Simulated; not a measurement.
An input:

```yaml
crystal:
  lattice:
    - [-3.1888065643, 3.2178027737, 1.7018045061]
    - [3.2178027737, -3.1888065643, 1.7018045061]
    - [3.1703643531, 3.1703643531, -1.6486978955]
  atoms:
    - { symbol: Bi, position: [6.69573e-05, 0.9999330427, 1.0] }
    - { symbol: Bi, position: [0.7499330427, 0.2500669573, 0.5] }
hamiltonian:
  xc: revpbe
  pseudopotentials:
    kind: paw
    paw:
      Bi: "pseudopotentials/Bi.paw"
basis:
  ecutwfc: 420
  fft_grid_basis: typed
kpoints:
  mp_grid: { grid: [17, 17, 12], shift: [0, 0, 0] }
magnetization:
  spin_polarized: false
scf:
  occupations: { method: fermi_dirac, width: 0.1 }
output:
  write_density: true
  write_potential: true
  elf: true
  volumetric_format: npy
```

Terminal output

```
Engine: dft, aarch64-unknown-linux-gnu
Pseudopotentials: kind: paw
Pseudopotential: Bi, paw, valence charge 15, recommended cutoff 420 eV (normal) 
Functional definition: revPBE
  parameter kappa = 1.245
  parameter beta = 0.06672455060314922
  exchange = pbe_x(kappa = kappa, mu = beta*pi^2/3)
  correlation = pbe_c(beta = beta)
Crystal: 2 atoms, lattice volume = 69.438 Å³
Basis set: ecut = 420 eV, 1343 PW (Γ)
Bands: 19, of which v1, the nominal top of the filled ones, is band 15 counted from 1 (14 counted from 0)
Symmetry: 4 space group operations
Space group: C2/c (ITA 15), of the structure as read, at distance tolerance 4.1e-5 Å
k-points: 927 of 3468
Non-local potential: Bi, projectors of the file, l = 0: 2, l = 1: 2, l = 2: 2, l = 3: 2
PAW form: soft (Blöchl's): semilocal exchange-correlation on the pseudo side does not see the compensation charge
PAW frozen core: Bi, regenerated for the run's functional, and the local potential with it (the file was generated under x = pbe(κ = 0.804, μ = 0.2195149727645171), c = pbe(β = 0.06672455060314922))
PAW one-centre angular grid: Bi, 590 points (default); XC on 64 Gauss nodes
Initial density: superposition of atomic densities (neutral atoms: chi_scale 0, normalization atom), corrected by the library's trained network
Initial wavefunctions: pseudopotential atomic-orbital guess
Functional: x = revpbe(κ = 1.245, μ = 0.2195149727645171), c = pbe(β = 0.06672455060314922)
SCF iter   1: F=—  HF=-24815.198998 eV  |F-HF|=—  |Δ(HF+E_count)|=         —  Δρ=1.63e-3  dr2=1.96e-3  ethr=1.77e-3  ⟨swp⟩=5.9  Hψ=85318  notcnv=0
SCF iter   2: F=—  HF=-24815.197730 eV  |F-HF|=—  |Δ(HF+E_count)|=   1.27e-3  Δρ=7.76e-4  dr2=5.69e-4  ethr=6.52e-6  ⟨swp⟩=2.2  Hψ=38020  notcnv=0
SCF iter   3: F=—  HF=-24815.197701 eV  |F-HF|=—  |Δ(HF+E_count)|=   2.93e-5  Δρ=3.17e-4  dr2=1.09e-4  ethr=1.90e-6  ⟨swp⟩=1.9  Hψ=19589  notcnv=0
SCF iter   4: F=—  HF=-24815.197681 eV  |F-HF|=—  |Δ(HF+E_count)|=   1.99e-5  Δρ=6.14e-5  dr2=2.87e-6  ethr=3.63e-7  ⟨swp⟩=2.4  Hψ=25809  notcnv=0
SCF iter   5: F=—  HF=-24815.197685 eV  |F-HF|=—  |Δ(HF+E_count)|=   3.77e-6  Δρ=1.53e-5  dr2=2.39e-7  ethr=9.56e-9  ⟨swp⟩=2.4  Hψ=28202  notcnv=0
SCF iter   6: F=-24815.197685 eV  HF=-24815.197685 eV  |F-HF|=6.55e-9  |Δ(HF+E_count)|=   1.12e-7  Δρ=4.12e-6  dr2=1.24e-8  ethr=3.33e-10  ⟨swp⟩=4.3  Hψ=57267  notcnv=0
SCF 1 converged in 6 iterations: F = -24815.197685 eV  dr2 = 1.24e-8
SCF converged after 6 iterations
Free energy (F): -24815.197685 eV
Harris-Foulkes:  -24815.197685 eV  (|F-HF|=6.55e-9)
Internal energy: -24815.160489 eV  (E = F + TS)
E sigma→0 (E₀):  -24815.179087 eV
Entropy (-TS):   -0.037196 eV (-18.598 meV/atom)
Fermi energy:    10.052168 eV
--- Per-component energies (eV) ---
  E_band       = -210.594631
  E_kinetic    = 602.789233
  E_local      = -3022.862686  (includes V_loc(G=0)·N_el)
  E_nonlocal   = 1119.204184
  E_hartree    = 974.531405
  E_xc         = -302.230141
  E_vxc        = -287.372695  (∫ρ·V_xc dr)
  E_paw        = -21348.291095  (= ΣΔE_a)
  E_vpaw       = -571.419011  (= ΣTr[D̂ρ^β])
  E_aug_tail   = -0.000837  (compensation charges beyond the density's cutoff)
  E_ewald      = -2838.382663
  E_core_change = 0.082111  (= ΣΔE_core)
  E_smearing   = -0.037196  (= −TS)
  E_closure    = -0.000000  (closes the sum)
  Σ components = -24815.197685   (vs F -24815.197685, Δ=0.00e0)
--- Band table (eV; the first three rows and the last of 927) ---
  k-point 0: bands = ["-12.9522", "-12.9128", "-12.8692", "-12.8604", "-12.7612", "-12.7607", "-12.7542", "-12.7538", "-12.7069", "-12.6220", "-2.8945", "0.9442", "7.1732", "7.2376", "12.9206", "13.4110", "13.4361", "14.1024", "14.1512"]
  k-point 1: bands = ["-12.9482", "-12.9131", "-12.8714", "-12.8576", "-12.7628", "-12.7597", "-12.7532", "-12.7523", "-12.7090", "-12.6259", "-2.8498", "0.8379", "7.2341", "7.2942", "13.0325", "13.0862", "13.1209", "14.1180", "14.1719"]
  k-point 2: bands = ["-12.9365", "-12.9138", "-12.8773", "-12.8494", "-12.7685", "-12.7557", "-12.7511", "-12.7479", "-12.7151", "-12.6371", "-2.7163", "0.5431", "7.4159", "7.4606", "12.2390", "12.3791", "13.6988", "14.0328", "14.1679"]
  k-point 926: bands = ["-12.9184", "-12.9184", "-12.7756", "-12.7756", "-12.7715", "-12.7715", "-12.7579", "-12.7579", "-12.7514", "-12.7514", "-0.9728", "-0.9728", "5.2685", "5.2685", "13.2631", "13.2631", "15.3360", "15.3360", "19.4548"]
```

Command:

```sh
dft run input.yaml --threads 2 --pin off --max-ram 5120MiB --backend cpu --events-out ev --progress --plain --runs-dir out
```

On 2 threads of Arm Neoverse V2 (shared host) this took about 25 s of wall time and 49 s of CPU time.
